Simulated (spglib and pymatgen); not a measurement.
Space group Fd-3m, origin choice 1 (No. 227); a = 7.6042 Å, b = 7.6042 Å, c = 7.6042 Å, α = 90.00°, β = 90.00°, γ = 90.00°

| atom | site | symmetry | x | y | z |
|---|---|---|---|---|---|
| Zr | 8a | -43m | 0.0000 | 0.0000 | 0.0000 |
| Mo | 16d | .-3m | 0.6250 | 0.6250 | 0.6250 |

**Question.** Do the factor-group analysis of the Γ-point phonons.

**Answer.** Point group m-3m, 6 atoms in the primitive cell, 18 modes. Γ = T2g + A2u + Eu + 3T1u + T2u. Acoustic: T1u. IR active: 2T1u. Raman active: T2g. Silent: A2u + Eu + T2u. (Labels as in phonopy's character tables, standard setting.)

**Question.** Can this crystal be polar, piezoelectric or chiral, and how many independent tensor components has it?

**Answer.** 
| Quantity | Value |
|---|---|
| Point group | m-3m |
| Centre of inversion | yes |
| Chiral (Sohncke) group | no |
| Spontaneous polarisation | forbidden |
| Dielectric tensor | 1 independent; non-zero ε11, ε22, ε33 |
| Piezoelectric tensor | all zero |
| Elastic tensor | 3 independent; non-zero C11, C12, C13, C22, C23, C33, C44, C55, C66 |

(Cartesian frame: a along x, b in the xy plane; Voigt indices.)

The structure is the DFT-relaxed one (GGA, GGA+U or r2SCAN) of Materials Project entry mp-2049. Worked out with spglib and pymatgen to 0.01 Å.
